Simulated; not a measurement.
# ScSi₂ and its competing phases

The calculation used DFT PBE, scalar-relativistic, plane waves, PAW. Settings: cutoff 420 eV, Γ-centred meshes spaced at most about 0.3 Å⁻¹, and about 0.25 Å⁻¹ or finer for metals (2π included), Gaussian smearing. No spin polarisation.

The zero of energy is the elements' standard structures at the same level; no fitted shifts are applied.

All energies are static (0 K, no zero-point motion).

The competitors are the elements and 3 reference phases of this chemical system (from databases or known types: Sc5Si3, ScSi, ScSi2), relaxed at the same level; other known phases may be missing.

The candidate was reached from: TaV2 type (Fd-3m).

```xyz
6
Lattice="0.0000 3.6114 3.6114 3.6114 0.0000 3.6114 3.6114 3.6114 0.0000" Properties=species:S:1:pos:R:3 pbc="T T T"
Sc    3.6114    3.6114    3.6114
Sc    5.4171    5.4171    5.4171
Si    2.7086    2.7086    0.9029
Si    0.9029    0.9029    0.9029
Si    2.7086    0.9029    2.7086
Si    0.9029    2.7086    2.7086
```

**Question.** Is it stable, and against what?

**Answer.** Not stable. Its formation energy is -0.287 eV/atom. The lowest competing mixture at this composition is this:

| phase | space group | source | share of atoms | ΔE_f (eV/atom) |
| --- | --- | --- | --- | --- |
| Si | - | element | 0.3333 | -0.0007 |
| ScSi | Cmcm (No. 63) | Materials Project | 0.6667 | -0.839 |

The lowest database cell of Si (-0.0007) lies slightly below the reference, hence the non-zero entry.

The mixture lies at -0.560 eV/atom, and the candidate lies 0.27 eV/atom above it. The candidate matches no cell in the subsets of the Crystallography Open Database and the Materials Project at hand. The margin is far too high for a likely synthesis. The Crystallography Open Database lists this formula in another space group (No. 191). It has the cubic Laves (C15) type.
